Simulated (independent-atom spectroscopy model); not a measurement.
Ion backscattering of KPPdS₄

Material: KPPdS₄, density 2.455 g/cm³ (from a DFT-relaxed cell). Simulated ion backscattering from a thin film (Rutherford cross sections with L'Ecuyer screening, mean atomic weights, no energy loss or resonances); ideal resolution, and atoms about as light as the ion give no peak.

Input settings:

```yaml
task: "rbs"
elements: ["K", "P", "Pd", "S"]
counts: [1, 1, 1, 4]
density: 2.455   # g/cm^3
ion: "He"
ion_energy: 2.0   # MeV
scattering_angle: 150   # deg
```

Conditions: 2 MeV ⁴He ions, scattering angle 150°.

```tsv
energy (keV)	assignment	relative intensity	kinematic factor	cross section (b/sr)
1231	P	10.4	0.6156	0.325
1252	S	47.5	0.6259	0.370
1363	K	16.9	0.6815	0.526
1738	Pd	100.0	0.8690	3.12
```
